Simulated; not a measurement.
The relaxed structure here is a generated cell of FeSi: the first start was made by placing the elements on the sites of a structure type, and the end was not matched to a known phase here, so it may be hypothetical.

One stationary structure of FeSi. Computed with PBEsol (plane waves to 420 eV, PAW, scalar-relativistic).

```cif
data_Fe3Si3
_chemical_formula_sum 'Fe3 Si3'
_space_group_name_H-M_alt 'P 1'
_space_group_IT_number 1
_cell_length_a 4.78331
_cell_length_b 4.78331
_cell_length_c 3.82125
_cell_angle_alpha 90.000
_cell_angle_beta 90.000
_cell_angle_gamma 120.000
loop_
_space_group_symop_operation_xyz
  'x, y, z'
loop_
_atom_site_label
_atom_site_type_symbol
_atom_site_fract_x
_atom_site_fract_y
_atom_site_fract_z
_atom_site_occupancy
Fe1 Fe 0.50000 0.00000 0.00000 1
Fe2 Fe 0.50000 0.50000 0.00000 1
Fe3 Fe 0.00000 0.50000 0.00000 1
Si1 Si 0.00000 0.00000 0.00000 1
Si2 Si 0.33333 0.66667 0.50000 1
Si3 Si 0.66667 0.33333 0.50000 1
```

**Question.** Find the space group and the Wyckoff positions (tolerance 0.01 Å).

**Answer.** Space group P6/mmm (No. 191); a = 4.783 Å, b = 4.783 Å, c = 3.821 Å, α = 90.00°, β = 90.00°, γ = 120.00°

```tsv
atom	site	symmetry	x	y	z
Fe	3f	mmm	0.0000	0.5000	0.0000
Si	1a	6/mmm	0.0000	0.0000	0.0000
Si	2d	-6m2	0.3333	0.6667	0.5000
```

This is the AFLOW prototype AB_hP6_191_f_ad (B35, as in CoSn).

**Question.** Give the shortest distances between elements (the closest pairs, up to four, under 3.6 Å).

**Answer.** Fe–Si 2.36 Å; Fe–Fe 2.39 Å; Si–Si 2.76 Å.

```yaml
volume_per_atom: 12.62 Å³
band_gap: zero (metallic)
Density of states at the Fermi level: about 0.72 states/eV/atom (0.05 eV Fermi–Dirac broadening, 11×11×12 k-mesh)
magnetic_moment: net 0.57 μB/atom, ferromagnetic
```

Spin state reached: ferromagnetic (net 0.57 μB/atom), from parallel starting moments; other spin orders were not run from this start.

The run could not lose the symmetry of its start, so the end can be a saddle point.

All atoms sit on sites fixed by symmetry, so only the cell could relax.
